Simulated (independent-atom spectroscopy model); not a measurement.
Electron backscattering and penetration of In₂O₃

Material: In₂O₃, density 7.18 g/cm³ (nominal value). Monte Carlo simulation with 6000 electron tracks, free-atom Dirac elastic cross sections and the Joy-Luo stopping power; no straggling, secondaries or channelling.

Beam tilt 0° from the normal.

```tsv
beam (keV)	backscatter coefficient	mean exit energy / beam energy	depth holding 99 % of tracks (nm)	median deposition depth (nm)	radius holding 90 % of exits (nm)
7	0.35	0.70	240	72	130
30	0.35	0.72	2500	760	1400
50	0.35	0.71	5800	1800	3300
```

Run: 2.6 s of CPU time on 1 thread of Intel(R) Xeon(R) Processor @ 2.60GHz (shared host), peak memory 0.87 GiB.
